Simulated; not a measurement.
An input:

Input:
```yaml
crystal:
  lattice:
    - [3.2319809848, 0.0, 0.0]
    - [-1.6159904924, 2.7989776374, 0.0]
    - [0.0, 0.0, 5.1714701077]
  atoms:
    - { symbol: Zr, position: [0.3333333333, 0.6666666667, 0.75] }
    - { symbol: Zr, position: [0.6666666667, 0.3333333333, 0.25] }
kpoints:
  mp_grid: { grid: [15, 15, 8] }
  band_path:
    path:
      - [[0.0, 0.0, 0.0], [0.5, 0.0, 0.0], [0.3333333333, 0.3333333333, 0.0], [0.0, 0.0, 0.0], [0.0, 0.0, 0.5], [0.5, 0.0, 0.5], [0.3333333333, 0.3333333333, 0.5], [0.0, 0.0, 0.5]]  # Γ-M-K-Γ-A-L-H-A
      - [[0.5, 0.0, 0.5], [0.5, 0.0, 0.0]]  # L-M
      - [[0.3333333333, 0.3333333333, 0.5], [0.3333333333, 0.3333333333, 0.0]]  # H-K
    npoints: 12
basis: { xc_grid: 2 }
hamiltonian:
  xc: pbe
  pseudopotentials: { paw: { folder: ./paw }, kind: paw }
scf:
  n_extra_bands: 8
  convergence: { dr2_threshold: 0.0000000001 }
  occupations: { method: gaussian, width: 0.1 }
checkpoint: { write: metal.run }
output:
  forces: true
  stress: true
  eigenvalues: true
  cutoff_correction: 700 eV
  dos:
    e_range: [-15.0, 12.0]
    de: 0.05
    nscf_kmesh: { grid: [22, 22, 12] }
    projected: { site_lists: { cell: [Zr] } }
```

**Question.** How many symmetry operations and irreducible k-points will the run report?

**Answer.** 24 operations, 135 of 1800 k-points.

**Question.** With a cutoff of 420 eV, how many plane waves at Γ?

**Answer.** 941.

It took very roughly 17 core-seconds on shared server cores.

Space group P6_3/mmc (hcp (Mg type)). The cell was relaxed with PBE under the symmetry of its start. No spin polarisation was allowed.

Potentials: the earlier of the program's two PAW sets.

The program is a plane-wave DFT code.
